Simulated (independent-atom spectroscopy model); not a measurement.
## TiGa₃: calculated X-ray and electron spectroscopy data

Density 6.808 g/cm³ (from a cell in the Crystallography Open Database); formula mass 257 g/mol; mass fractions Ti 18.6 %, Ga 81.4 %.

**Photon attenuation.** Calculated by the mixture rule from the Elam, Ravel and Sieber tables (narrow beam).

```tsv
hν (keV)	μ/ρ (cm²/g)	half-value layer (mm)	photo (%)	coherent (%)	incoherent (%)
15	76.15	0.0134	98.7	1.2	0.1
20.4	33.07	0.0308	97.9	1.8	0.3
30	11.35	0.0897	96.0	3.0	1.1
39.9	5.106	0.199	93.3	4.2	2.5
80	0.7935	1.28	75.7	8.3	16.0
122.1	0.3171	3.21	52.4	9.8	37.8
140.5	0.2489	4.09	43.6	9.6	46.8
145	0.2369	4.30	41.6	9.5	48.8
511	0.08136	12.5	3.2	2.5	94.3
661.7	0.07133	14.3	1.9	1.7	96.4
```

**Electron-excited X-ray lines.** Simulated for a thin foil from relativistic binary-encounter-Bethe cross sections with tabulated yields, Coster-Kronig feeding and branching; no absorption or detector response. Only a fixed set of main lines is modelled (Kα, Kβ; from Sc Lℓ, Lη, Lα, Lβ1-4,6,15, Lγ1-3; from Gd Mα and Mβ, which are rough), and Siegbahn partners within 80 eV are merged at their weighted mean. Lines under 0.5 % are left out.

Conditions: 60 keV beam, spectrum up to 20 keV.

Peaks as energy (keV) (assignment, relative intensity): 0.395 (Ti Lℓ, 3.4), 0.401 (Ti Lη, 1.2), 0.452 (Ti Lα1,2, 8.3), 0.458 (Ti Lβ1, 3.1), 0.529 (Ti Lβ3,4, 1.1), 0.957 (Ga Lℓ, 5.2), 0.984 (Ga Lη, 2.1), 1.098 (Ga Lα1,2, 100.0), 1.125 (Ga Lβ1, 45.5), 1.193 (Ga Lβ3,4, 5.6), 4.509 (Ti Kα1,2, 30.7), 4.932 (Ti Kβ1,3, 4.0), 9.243 (Ga Kα1,2, 65.8), 10.263 (Ga Kβ1,3, 9.3).

**Photoelectron survey.** Simulated without chemical shifts from Dirac-Slater cross sections, dipole angular factors and TPP-2M paths; analyser transmission is flat. The TPP-2M gap parameter is set to 0, which shortens the paths if the solid is an insulator. Listed are full shells bound by more than 14 eV, with kinetic energy above 150 eV and area above 1 % of the strongest (a doublet is listed only if both partners pass the cuts on binding and kinetic energy, and then whole if its stronger partner passes 1 %); Auger lines and the 2s levels of N, O and F are left out, and shallow levels are bands in real solids.

Conditions: photon energy 1486.7 eV, 54.7° between source and analyser.

```
binding energy (eV)  assignment  relative intensity
               18.7       Ga 3d                13.7
               32.6       Ti 3p                 3.4
               58.7       Ti 3s                 2.0
              100.0    Ga 3p3/2                25.8
              103.5    Ga 3p1/2                13.4
              159.5       Ga 3s                13.5
              453.8    Ti 2p3/2                16.6
              460.2    Ti 2p1/2                 8.5
              560.9       Ti 2s                 9.8
             1116.4    Ga 2p3/2               100.0
             1143.2    Ga 2p1/2                49.2
             1299.0       Ga 2s                19.3
```

**Core-loss edges.** Calculated core-loss signals from Born partial cross sections, each subshell integrated from its own tabulated edge; fine structure, white lines and giant resonances are missing. Listed are K, p, d and f edges from 35 to 3200 eV; where a pair is split by more than 0.35 of the window only the lower edge is given, and overlap of windows is ignored.

Conditions: 80 keV beam, collection semi-angle 20 mrad, window 50 eV.

```csv
edge (eV),assignment,relative intensity,cross section (b)
100,"Ga M2,3",100.0,13400
454,"Ti L2,3",15.1,6090
1116,Ga L3,2.9,391
```
